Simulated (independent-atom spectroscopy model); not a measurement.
Simulated: specular X-ray reflectivity by Parratt recursion with Névot-Croce roughness and Henke factors; no beam divergence or background; θ is the grazing angle of incidence, not 2θ. Photon energy 17479.3 eV (λ = 0.7093 Å).

Q: A film of Ni lies on SrTiO₃ (density 5.12 g/cm³, roughness 0.21 nm). What thickness, density and surface roughness give this curve?

```
θ (°)  log₁₀ R
 0.06    -0.01
 0.07    -0.01
 0.08    -0.02
 0.09    -0.02
  0.1    -0.02
 0.11    -0.02
 0.12    -0.03
 0.13    -0.03
 0.14    -0.04
 0.15    -0.04
 0.16    -0.05
 0.17    -0.07
 0.18    -0.10
 0.19    -0.21
  0.2    -0.51
 0.21    -0.90
 0.22    -0.85
 0.23    -1.08
 0.24    -1.43
 0.25    -1.15
 0.26    -1.49
 0.27    -1.82
 0.28    -1.46
 0.29    -1.61
  0.3    -2.18
 0.31    -1.88
 0.32    -1.72
 0.33    -2.05
 0.34    -2.51
 0.35    -2.07
 0.36    -1.99
 0.37    -2.36
 0.38    -2.77
 0.39    -2.30
  0.4    -2.21
 0.41    -2.56
 0.42    -3.04
 0.43    -2.56
 0.44    -2.41
 0.45    -2.68
 0.46    -3.28
 0.47    -2.86
 0.48    -2.61
 0.49    -2.76
  0.5    -3.36
 0.51    -3.23
 0.52    -2.83
 0.53    -2.85
 0.54    -3.32
 0.55    -3.66
 0.56    -3.09
 0.57    -2.97
 0.58    -3.26
 0.59    -3.95
  0.6    -3.45
 0.61    -3.14
 0.62    -3.26
 0.63    -3.84
 0.64    -3.93
 0.65    -3.38
```

A: The curve was made with thickness 43.6 nm, density 8.47 g/cm³ and roughness 0.45 nm. In a fit the fringe spacing fixes the thickness, the fringe contrast, and the critical angle where the film's is the higher one, the density, and the decay at high angle the roughness. Three successive clear minima on this grid, from 0.55° to 0.64°, give λ/(2Δsin θ) ≈ 45 nm without a refraction correction.
